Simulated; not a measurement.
An input:

Input:
```yaml
crystal:
  lattice:
    - [0.0, 3.0585, 3.0585]
    - [3.0585, 0.0, 3.0585]
    - [3.0585, 3.0585, 0.0]
  atoms:
    - { symbol: Ba, position: [0.0, 0.0, 0.0] }
    - { symbol: N, position: [0.75, 0.75, 0.75] }
kpoints:
  mp_grid: { grid: [7, 7, 7] }
basis: { xc_grid: 2 }
hamiltonian:
  xc: pbe
  pseudopotentials: { paw: { folder: ./paw }, kind: paw }
scf:
  occupations: { method: gaussian, width: 0.05 }
relax:
  f_tol: 0.02
  max_steps: 150
  cell: {}
output: { eigenvalues: true }
```

Question: How many symmetry operations and irreducible k-points will the run report?

Answer: 24 operations, 20 of 343 k-points.

Question: With a cutoff of 420 eV, how many plane waves at Γ in the starting cell?

Answer: 1139.

It took very roughly 25 core-seconds on shared server cores.

Space group F-43m (zinc blende). The start of the workflow was typed in or built on a structure type; neither database checked (COD, Materials Project) lists it. Its standing as an ambient phase is unchecked. The cell was relaxed with PBE under the symmetry of its start and without spin polarisation, though its odd number of electrons allows a magnetic moment; its stability against distortions is not shown here. Its formation energy is positive at this level, so the cell may be metastable or incomplete. Spin–orbit coupling is left out wherever it is not named.

Potentials: the earlier of the program's two PAW sets.

The program is a plane-wave DFT code.
